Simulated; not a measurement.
Starting cell, TiPbO$_{3}$ (cubic perovskite):

```
CELL_PARAMETERS angstrom
      3.96654     0.00000     0.00000
      0.00000     3.96654     0.00000
      0.00000     0.00000     3.96654
ATOMIC_POSITIONS crystal
  Pb 0.00000 0.00000 0.00000
  Ti 0.50000 0.50000 0.50000
  O  0.00000 0.50000 0.50000
  O  0.50000 0.50000 0.00000
  O  0.50000 0.00000 0.50000
```

In this cell atom 5 (O, nearest neighbour Ti at 1.983 Å; its periodic images, 4.0 Å or more away, move with it) is moved by s along Cartesian x, unit vector (1.000, 0.000, 0.000); all other atoms and the cell stay fixed.

Level of theory: PBE (plane waves to 420 eV, PAW, scalar-relativistic). k mesh 7×7×7 (Γ-centred), Fermi-Dirac smearing 0.05 eV. E stands for the smeared free energy. Spin-orbit coupling is left out, though Pb is heavy. The PAW data are the program's earlier set. This is a high-temperature form of TiPbO3. TiPbO3 is run without spin polarisation. TiPbO3 was relaxed with its symmetry unable to fall. ΔE is measured from the undisplaced structure.

```tsv
s (Å)	ΔE (meV/cell)
-0.590	688
-0.472	419
-0.354	225
-0.236	96
-0.118	23
0.000	0
0.118	23
0.236	96
0.354	225
0.472	419
0.590	688
```

Task: What force constant k = d²E/ds² at s = 0 does the table give?

Result: 3.3 eV/Å². It is the second difference of the nearest points, corrected with the next pair.

Task: With k = 3.31 eV/Å² from the forces, is the well harmonic out to s = 0.590 Å?

Result: ½ks² = 577 meV/cell against the computed 688 meV/cell, so the well is stiffer than harmonic there.

(For displaced atoms, the force is minus the slope of the energy, and its curvature is a force constant, which sets phonon frequencies.)
